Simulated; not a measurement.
MoS2 (R3m), relaxed with LDA (plane waves, PAW): a = b = 3.1264 Å, c = 17.9732 Å, α = β = 90.00°, γ = 120.00°.

| Item | Value |
|---|---|
| gap (eV) | 0.70 |
| ΔH_f (eV/atom) | -1.01 |
| electron conductivity mass (mₑ) | 0.57 |

Problem. The same phase is relaxed and computed with PBE+D3(BJ) in the same code. What are the cell and these values now?

Solution. a = b = 3.153 Å, c = 17.997 Å, α = β = 90.00°, γ = 120.00°.

- gap (eV) = 0.77
- ΔH_f (eV/atom) = -0.93
- electron conductivity mass (mₑ) = 0.61

Weakly bound layers, chains or molecules computed without a dispersion correction, so cells and soft constants are ill determined: MoS2, R3m (Mo on 3a, S on 3a, S on 3a) with LDA. All cells were relaxed under the symmetry of their starts (and spin orders); stability against distortions was not tested throughout. Rows with no word on spin ran without spin polarisation. Scalar-relativistic: spin–orbit coupling is off unless named, which matters more the heavier the elements.

Potentials: the earlier of the program's two PAW sets. The files were generated under PBE; for other functionals the program regenerates the frozen cores, and for LDA and PBEsol the local potential too.

The program is a plane-wave DFT code.

Formation energies count from the lowest solids of the elements computed at the same level, not from gases.
